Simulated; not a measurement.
MgCdS2:
```xyz
4
Lattice="4.0939 0.0000 0.0000 -2.0469 3.5454 0.0000 0.0000 0.0000 6.6287" Properties=species:S:1:pos:R:3 pbc="T T T"
Cd     0.0000     2.3636     0.0459
S      0.0000     2.3636     2.5938
Mg     2.0469     1.1818     3.3188
S      2.0469     1.1818     5.7742
```

This is the r²SCAN-relaxed structure. Cartesian axes are those of the cell as given.

Task: All from DFT-r²SCAN with PAW potentials, unless another level is named. Predict the Hill bulk and shear moduli.

Result: 59.7 and 18.7 GPa.

Task: And the piezoelectric stress constants (proper, relaxed ions, C/m²)?

Result: e15 = e24 = -0.18, e16 = e21 = -0.05, e22 = 0.05, e31 = e32 = -0.24, e33 = 0.49.

Space group P3m1. The start of the workflow was typed in or built on a structure type; neither database checked (COD, Materials Project) lists it. Its standing as an ambient phase is unchecked. The cell was relaxed with r²SCAN under the symmetry of its start; whether a distortion lowers the energy is not shown. The volume moved by 24 % from the start of the relaxation. Signs of piezoelectric constants follow the polarity of the cell as given.

Potentials: the earlier of the program's two PAW sets. The files were generated under PBE; for other functionals the program regenerates the frozen cores, and for LDA and PBEsol the local potential too.
